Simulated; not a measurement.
Eu:
```cif
data_Eu2
_chemical_formula_sum 'Eu2'
_space_group_name_H-M_alt 'P 1'
_space_group_IT_number 1
_cell_length_a 3.67220
_cell_length_b 3.67220
_cell_length_c 5.91401
_cell_angle_alpha 90.000
_cell_angle_beta 90.000
_cell_angle_gamma 120.034
loop_
_space_group_symop_operation_xyz
  'x, y, z'
loop_
_atom_site_label
_atom_site_type_symbol
_atom_site_fract_x
_atom_site_fract_y
_atom_site_fract_z
_atom_site_occupancy
Eu1 Eu 0.83352 0.16648 0.75000 1
Eu2 Eu 0.16648 0.83352 0.25000 1
```
The run is spin-polarised.

This is the LDA-relaxed structure.

**Question.** All from plane-wave PAW LDA, unless another level is named. Give the magnetic order.

**Answer.** ferromagnetic.

Space group Cmcm, a very slight orthorhombic distortion of hcp (Mg type, P6_3/mmc). The first step of the workflow began from a Materials Project structure, measured or hypothetical; the Crystallography Open Database copy checked does not list it. It is not the phase usual at ambient conditions (space group No. 229). The cell was relaxed with LDA under the symmetry of its start; whether a distortion lowers the energy is not shown. Spin order of the final state: ferromagnetic, chosen from 5 collinear starts compared on coarse meshes (ties went to the first, and starts can fall back to one state), not a proven ground state. The 4f shell is in the valence, and the state reached may lie above the lowest one. No Hubbard U is applied. Spin–orbit coupling is left out wherever it is not named.

Potentials: the later of the program's two PAW sets.
